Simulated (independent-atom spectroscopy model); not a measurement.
**LaAgO₃: ion backscattering**

Material: LaAgO₃, density 6.993 g/cm³ (from a DFT-relaxed cell). Calculated for a thin film: kinematic factor at the mean atomic weight, Rutherford cross section in the laboratory frame with L'Ecuyer screening, area = atoms × cross section. Energy loss, isotope splitting and nuclear resonances are left out, resolution is ideal, and atoms about as light as the ion give no peak.

Input settings:

```yaml
task: "rbs"
elements: ["La", "Ag", "O"]
counts: [1, 1, 3]
density: 6.993   # g/cm^3
ion: "He"
ion_energy: 2.0   # MeV
scattering_angle: 160   # deg
```

Conditions: 2 MeV ⁴He ions, scattering angle 160°.

| energy (keV) | assignment | relative intensity | kinematic factor | cross section (b/sr) |
| --- | --- | --- | --- | --- |
| 742 | O | 5.3 | 0.3708 | 0.0780 |
| 1732 | Ag | 68.1 | 0.8659 | 3.01 |
| 1788 | La | 100.0 | 0.8942 | 4.42 |

Q: How do the shares of the listed intensity compare with the atomic fractions?

A: La: 57.7 % of the intensity, 20.0 % of the atoms; Ag: 39.3 % of the intensity, 20.0 % of the atoms; O: 3.1 % of the intensity, 60.0 % of the atoms. The Rutherford cross section grows roughly as Z².
